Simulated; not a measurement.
Input and command of a plane-wave DFT calculation:

```yaml
crystal:
  lattice:
    - [-3.7731562613, 3.7731562613, 2.8220459083]
    - [3.7731562613, -3.7731562613, 2.8220459083]
    - [3.7731562613, 3.7731562613, -2.8220459083]
  atoms:
    - { symbol: Pb, position: [0.8419666128, 0.6580333872, 0.5] }
    - { symbol: Pb, position: [0.3419666128, 0.8419666128, 0.1839332256] }
    - { symbol: Pb, position: [0.1580333872, 0.3419666128, 0.5] }
    - { symbol: Pb, position: [0.6580333872, 0.1580333872, 0.8160667744] }
    - { symbol: Si, position: [0.75, 0.75, 0.0] }
    - { symbol: Si, position: [0.25, 0.25, 0.0] }
basis:
  ecutwfc: 420
kpoints:
  mp_grid: { grid: [8, 8, 8] }
hamiltonian:
  xc: pbe
scf:
  occupations: { method: gaussian, width: 0.1 }
output:
  forces: true
  stress: true
  eigenvalues: true
relax:
  adjacent_minimum: "off"
  f_tol: 0.01
  max_steps: 60
  cell: { stress_tol: 0.1 }
```

```bash
dft run input.yaml --threads 1 --pin off --max-ram 2560MiB --backend cpu --events-out ev --progress --plain --runs-dir out
```

Processor: Intel(R) Xeon(R) Processor @ 2.70GHz, 1 thread, on a host shared with other jobs.

Q: Estimate time, memory and problem size.

A: About 71 s on 1 thread of Intel(R) Xeon(R) Processor @ 2.70GHz (shared host), peak memory 0.62 GiB. It solves 39 bands at 59 k points (the mesh reduced by the symmetry that the task leaves, which can be less than the crystal's) with about 3153 plane waves (on the last cell), in 15 SCF iterations over 3 ionic steps.
